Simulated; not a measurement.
## AgPN3: from a guess to a relaxed structure

Theory: DFT PBE, scalar-relativistic, plane waves, PAW. Cutoff 420 eV, Gaussian smearing, Γ-centred meshes. Cell and atoms relax first on a coarse mesh, the cell is then made exact in the group found at 0.06 to 0.08 Å, and last on a converged mesh; the steps can't lower the symmetry of their start. No spin polarisation.

A trial structure of AgPN3 was built thus: species swapped into a database cell of TlPS3 (Immm, No. 71), with Ag on the Tl sites and N on the S sites. The dimensions are guesses.

```
CELL_PARAMETERS angstrom
-2.87199 3.30537 3.75834
2.87199 -3.30537 3.75834
2.87199 3.30537 -3.75834
ATOMIC_POSITIONS crystal
Ag 0.76490 0.00000 0.76490
Ag 0.23510 0.00000 0.23510
P 0.83720 0.33720 0.50000
P 0.16280 0.66280 0.50000
N 0.19490 0.50000 0.69490
N 0.80510 0.50000 0.30510
N 0.72200 0.46470 0.74270
N 0.72200 0.97930 0.25730
N 0.27800 0.53530 0.25730
N 0.27800 0.02070 0.74270
```

Formation energies are uncorrected and refer to the elements' standard structures at the same level (N₂ as a molecule). The references include black phosphorus.

Task: What does it relax into?

Result: The symmetry stays Immm (No. 71). The volume per atom shrinks by 9.9 %, from 14.3 to 12.9 Å³. The shortest distance goes from 1.64 Å (P–N) to 1.31 Å (N–N). The end is written in a standard setting, so origin, axes and order of atoms can differ from the start's. Conventional cell: a = 3.679 Å, b = 8.262 Å, c = 8.465 Å. Ag has 2 N at 2.39 Å and 4 N at 2.60 Å; P is surrounded by 4 N at 1.67–1.70 Å and 1 P at 2.36 Å; around N on a site of symmetry mm2 lie 2 P at 1.70 Å and 2 Ag at 2.39 Å; N on a site of symmetry m is surrounded by 1 N at 1.31 Å, 1 P at 1.67 Å, 1 N at 2.37 Å and 2 Ag at 2.60 Å.

```yaml
crystal:
  lattice:
    - [-1.83962, 4.13098, 4.23227]
    - [1.83962, -4.13098, 4.23227]
    - [1.83962, 4.13098, -4.23227]
  atoms:
    - { symbol: Ag, position: [0.67520, 0.67520, 0.00000] }
    - { symbol: Ag, position: [0.32480, 0.32480, 0.00000] }
    - { symbol: P, position: [0.14279, 0.50000, 0.64279] }
    - { symbol: P, position: [0.85721, 0.50000, 0.35721] }
    - { symbol: N, position: [0.14441, 0.64441, 0.50000] }
    - { symbol: N, position: [0.85559, 0.35559, 0.50000] }
    - { symbol: N, position: [0.28495, 0.82216, 0.10711] }
    - { symbol: N, position: [0.28495, 0.17784, 0.46279] }
    - { symbol: N, position: [0.71505, 0.17784, 0.89289] }
    - { symbol: N, position: [0.71505, 0.82216, 0.53721] }
```

Task: Give its energy and gap.

Result: The formation energy is +0.49 eV/atom and the gap on the 10×10×10 mesh of the 10-atom cell is 0 eV (a metal).

A positive value: parting into the elements would lower its energy.

The last run used Gaussian smearing of 0.10 eV. The reference form of P is held partly by dispersion forces, which this level lacks. Symmetry constrained the relaxation, so the result can be a saddle point.

Timing: 5 of the runs behind this (inputs of 10 atoms; 1 unconverged or failed) lasted 2.8 to 17 min of wall time each (median 9.2 min), on one thread of Intel Xeon at 2.5 GHz (Skylake/Cascade Lake). Among them: PBE single point (2 runs), 2.8 to 3 min each; PBE cell relaxation (2 runs), 9.2 to 17 min each. Launch command: `dft run input.yaml --threads 1 --pin off --max-ram 2560MiB --backend cpu --events-out ev --progress --plain --runs-dir out`. This isn't a like-for-like benchmark. The hosts were shared, so the times are rough. The program was a development build.
